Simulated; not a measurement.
# Strain and the gap of TiNCl (Pmmn)

TiNCl (started from an entry of an open crystallographic database), relaxed with r2SCAN+rVV10. Space group Pmmn (No. 59), orthorhombic; a = 3.254 Å, b = 3.922 Å, c = 7.800 Å in the conventional setting, 16.59 Å³ an atom. Ti has 4 N at 1.99–2.00 Å and 2 Cl at 2.45 Å and 4 Ti at 2.98 Å; N has 4 Ti at 1.99–2.00 Å; Cl has 2 Ti at 2.45 Å.

The axes x, y and z are those of this cell:
```yaml
crystal:
  lattice:
    - [3.25406, 0.00000, 0.00000]
    - [0.00000, 3.92188, 0.00000]
    - [0.00000, 0.00000, 7.80047]
  atoms:
    - { symbol: Ti, position: [0.00000, 0.50000, 0.09910] }
    - { symbol: Ti, position: [0.50000, 0.00000, 0.90090] }
    - { symbol: N, position: [0.50000, 0.50000, 0.95212] }
    - { symbol: N, position: [0.00000, 0.00000, 0.04788] }
    - { symbol: Cl, position: [0.50000, 0.50000, 0.33354] }
    - { symbol: Cl, position: [0.00000, 0.00000, 0.66646] }
```

Unstrained: PBE gives a direct gap of 0.607 eV at Γ. The lowest empty level at Z lies only 0 meV higher, so the place of the conduction bottom isn't settled. With r2SCAN the gap is 0.884 eV and direct, at Γ. The lowest empty level at Z lies only 0 meV higher, so the place of the conduction bottom isn't settled. With HSE06 the gap is 1.620 eV and direct, at Γ. The lowest empty level at Z lies only 0 meV higher, so the place of the conduction bottom isn't settled. Meshes: PBE 8×6×4, r2SCAN 8×6×4, HSE06 4×4×2. Strains are changes of length per length. After each strain the atoms were relaxed again with r2SCAN+rVV10 in this cell and within any symmetry left, so distortions that break it or need a larger cell weren't tested; points keep the names that they have in the unstrained zone. Calculated for a static, non-magnetic cell.

Changes of the least gap in eV (an overlap counts as a negative gap):
```json
{"strain": "isotropic +2.95 % on every length", "volume change (%)": "+9.1", "space group": "Pmmn", "PBE": "-0.092", "r2SCAN": "-0.092", "HSE06": "-0.122"}
{"strain": "isotropic -2.68 % on every length", "volume change (%)": "-7.8", "space group": "Pmmn", "PBE": "+0.109", "r2SCAN": "+0.109", "HSE06": "+0.135"}
{"strain": "epitaxial +1.64 % in the xy plane, free normal strain -1.47 %", "volume change (%)": "+1.8", "space group": "Pmmn", "PBE": "-0.062", "r2SCAN": "-0.061", "HSE06": "-0.078"}
```

Isotropic +2.95 % on every length. HSE06: the gap goes from 1.620 to 1.498 eV (-0.122 eV). Stress change with PBE, compression positive: xx -7.16, yy -7.24, zz -1.38 GPa. For HSE06, dE_g/d ln V = -1.4 eV over this step.

Isotropic -2.68 % on every length. HSE06: the gap goes from 1.620 to 1.755 eV (+0.135 eV). Stress change with PBE, compression positive: xx +8.78, yy +9.52, zz +2.90 GPa. For HSE06, dE_g/d ln V = -1.7 eV over this step.

Epitaxial +1.64 % in the xy plane, free normal strain -1.47 %. HSE06: the gap goes from 1.620 to 1.542 eV (-0.078 eV); least and direct gap lie within 0.04 eV, so its kind isn't settled. Stress change with PBE, compression positive: xx -4.01, yy -4.04, zz -0.11 GPa.

The meshes of the hybrids are coarse, so their gaps aren't converged to the digits shown.

Wall times with 6 atoms in the input: PBE single point (4 runs), 3.5 to 4.6 s each; r2SCAN single point (4 runs), 7.7 to 9.7 s each; HSE06 single point (4 runs), 51 to 64 s each. They ran on 4 threads of Arm Neoverse V1. Launch command: `dft run input.yaml --threads 4 --pin off --max-ram 4608MiB --backend cpu --events-out ev --progress --plain --runs-dir out`. Each time covers all that its run computed. The hosts were shared, and the program was a development build.
